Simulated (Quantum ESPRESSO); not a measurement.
KH3F4, space group R-3c (No. 167):

```
CELL_PARAMETERS angstrom
      3.66459     2.11575     3.89225
     -3.66459     2.11575     3.89225
      0.00000    -4.23151     3.89225
ATOMIC_POSITIONS crystal
  K  0.00000 0.00000 0.00000
  K  0.50000 0.50000 0.50000
  H  0.44042 0.25000 0.05958
  H  0.55958 0.75000 0.94042
  H  0.05958 0.44042 0.25000
  H  0.94042 0.55958 0.75000
  H  0.25000 0.05958 0.44042
  H  0.75000 0.94042 0.55958
  F  0.75000 0.07651 0.42349
  F  0.25000 0.92349 0.57651
  F  0.42349 0.75000 0.07651
  F  0.57651 0.25000 0.92349
  F  0.07651 0.42349 0.75000
  F  0.92349 0.57651 0.25000
  F  0.25000 0.25000 0.25000
  F  0.75000 0.75000 0.75000
```
The cell was made here from a computed Materials Project entry: strained by +2 % along the unique axis and by -1 % across it, atoms relaxed (PBE without dispersion, pw.x of a modified build of Quantum ESPRESSO, symmetry kept). The parent is KH3F4 in R-3c; whether this form has been observed was not checked. Stability against distortions was not tested.

| site | Wyckoff letter | site symmetry |
|---|---|---|
| K | b | -3 |
| H | e | 2 |
| F1 | e | 2 |
| F2 | a | 32 |

Cores are frozen. Against all-electron runs on small test molecules, this scheme's |Vzz| missed by +10 % on K, −3 to +1 % on H, −6 to +4 % (−29 % in KF) on F.

Question: Where does symmetry force the field gradient to vanish or to be axial, and what does PBE PAW (JTH datasets; density from pw.x of Quantum ESPRESSO, gradients reconstructed from it by a script) give?

Answer: 
```json
[
 {"site": "K", "by symmetry": "axial, η = 0 (an axis of order 3 or more)", "Vzz (a.u.)": "0.165", "η_Q": "0.00"},
 {"site": "H", "by symmetry": "η is free", "Vzz (a.u.)": "0.236", "η_Q": "0.01"},
 {"site": "F1", "by symmetry": "η is free", "Vzz (a.u.)": "1.883", "η_Q": "0.05"},
 {"site": "F2", "by symmetry": "axial, η = 0 (an axis of order 3 or more)", "Vzz (a.u.)": "-0.746", "η_Q": "0.00"}
]
```
